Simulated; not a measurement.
SrVHO$_{2}$ in space group P4/mmm (No. 123; Sr on 1d, V on 1a, O on 2f, H on 1b) at seven volumes, PBEsol (plane waves, PAW), shape and atoms relaxed at each. One row is withheld.

| V (Å³/atom) | P (GPa) |
|---|---|
| 9.772 | 17.03 |
| 10.095 | ? |
| 10.417 | 4.79 |
| 10.739 | 0.00 |
| 11.061 | -4.09 |
| 11.383 | -7.54 |
| 11.705 | -10.45 |

Q: Fit the shown pressures and predict the withheld one.

A: Third-order Birch–Murnaghan: P = (3/2)B₀(x^(7/2) − x^(5/2))[1 + (3/4)(B′ − 4)(x − 1)] with x = (V₀/V)^(2/3). Least squares on the six rows gives V₀ = 10.739 Å³/atom, B₀ = 146.7 GPa, B′ = 4.39. At V = 10.095, x = 1.0421 and P = 10.39 GPa. The run itself gave 10.41 GPa.

The start of the workflow was typed in or built on a structure type; neither database checked (COD, Materials Project) lists it. Its standing as an ambient phase is unchecked. The PBEsol relaxation kept the symmetry of its start; whether a distortion lowers the energy is not shown. The workflow began spin-polarised and lost its moments, so all rows are non-magnetic. The cell holds one V and cannot carry antiferromagnetic order, which the real compound shows; the fitted volume and stiffness belong to the non-magnetic state. No Hubbard U is applied.

Potentials: the later of the program's two PAW sets.
